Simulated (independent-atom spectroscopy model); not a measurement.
Ion backscattering of NaSi₃BO₈

Material: NaSi₃BO₈, density 2.682 g/cm³ (from a DFT-relaxed cell). Simulated ion backscattering from a thin film (Rutherford cross sections with L'Ecuyer screening, mean atomic weights, no energy loss or resonances); ideal resolution, and atoms about as light as the ion give no peak.

Conditions: 0.3 MeV ¹H ions, scattering angle 120°.

| energy (keV) | assignment | relative intensity | kinematic factor | cross section (b/sr) |
| --- | --- | --- | --- | --- |
| 226.6 | B | 4.2 | 0.7554 | 0.633 |
| 248.3 | O | 87.1 | 0.8277 | 1.63 |
| 263.0 | Na | 20.6 | 0.8767 | 3.08 |
| 269.4 | Si | 100.0 | 0.8979 | 4.98 |
